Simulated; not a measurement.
CaO (rock salt)

```yaml
crystal:
  lattice:
    - [0.00000, 2.38348, 2.38348]
    - [2.38348, 0.00000, 2.38348]
    - [2.38348, 2.38348, 0.00000]
  atoms:
    - { symbol: Ca, position: [0.00000, 0.00000, 0.00000] }
    - { symbol: O, position: [0.50000, 0.50000, 0.50000] }
```

The slice is a {100} plane (indices of the conventional cell) through the point (0.000, 0.000, 0.000) (fractional), spanned by u = [100] and v = [0 1 -1] in vectors of this cell: u (3.37 Å) and v (3.37 Å, at 90° to u). It covers one period; positions are fractions (u, v).

The numbers are results of PBEsol (plane waves to 420 eV, PAW, scalar-relativistic), not measurements. k mesh 12×12×12. Near the nuclei the fields are pseudised (PAW); where an atom keeps semicore shells as valence, they peak there. CaO was relaxed with its symmetry unable to fall. The relaxation of CaO began in Cmce and ended in this group.

### Question
Around which element is the density of the highest valence band (whole band, smooth part) largest on this plane?

### Answer
O. Mean over a disc round each atom, of radius 0.45 times the shortest bond: O 0.262, Ca 0.019 e/Å³.

### Question
What is the ELF at the midpoint of the shortest Ca–O line in this plane (2.38 Å)?

### Answer
0.10.

### Question
What is the valence density on the shortest Ca–O line in this plane (2.38 Å), at its midpoint?

### Answer
0.27 e/Å³.

### Question
Sketch the density of the lowest conduction band (whole band as if filled, smooth part) on this plane as a map.

### Answer
```
v \ u   0.00   0.15   0.30   0.45   0.60   0.75   0.90
-----  -----  -----  -----  -----  -----  -----  -----
0.90   0.063  0.031  0.059  0.042  0.045  0.067  0.010
0.80   0.170  0.014  0.013  0.020  0.019  0.007  0.061
0.70   0.102  0.030  0.010  0.039  0.029  0.007  0.059
0.60   0.062  0.031  0.029  0.109  0.095  0.017  0.045
0.50   0.054  0.029  0.043  0.077  0.109  0.022  0.041
0.40   0.062  0.031  0.029  0.109  0.095  0.017  0.045
0.30   0.102  0.030  0.010  0.039  0.029  0.007  0.059
0.20   0.170  0.014  0.013  0.020  0.019  0.007  0.061
0.10   0.063  0.031  0.059  0.042  0.045  0.067  0.010
0.00   0.008  0.140  0.102  0.056  0.062  0.143  0.063
```

Values: density of the lowest conduction band (whole band as if filled, smooth part) in e/Å³.
